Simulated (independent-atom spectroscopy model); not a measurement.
Electron backscattering and penetration of K₃CeAs₂O₈

Material: K₃CeAs₂O₈, density 3.832 g/cm³ (from a DFT-relaxed cell). Monte Carlo simulation with 6000 electron tracks, free-atom Dirac elastic cross sections and the Joy-Luo stopping power; no straggling, secondaries or channelling.

Beam tilt 0° from the normal.

| beam (keV) | backscatter coefficient | mean exit energy / beam energy | depth holding 99 % of tracks (nm) | median deposition depth (nm) | radius holding 90 % of exits (nm) |
| --- | --- | --- | --- | --- | --- |
| 20 | 0.28 | 0.68 | 2400 | 760 | 1400 |
| 25 | 0.28 | 0.68 | 3400 | 1100 | 2000 |
| 50 | 0.27 | 0.68 | 11000 | 3600 | 6300 |

Run: 2.4 s of CPU time on 1 thread of Intel(R) Xeon(R) Processor @ 2.60GHz (shared host), peak memory 0.87 GiB.
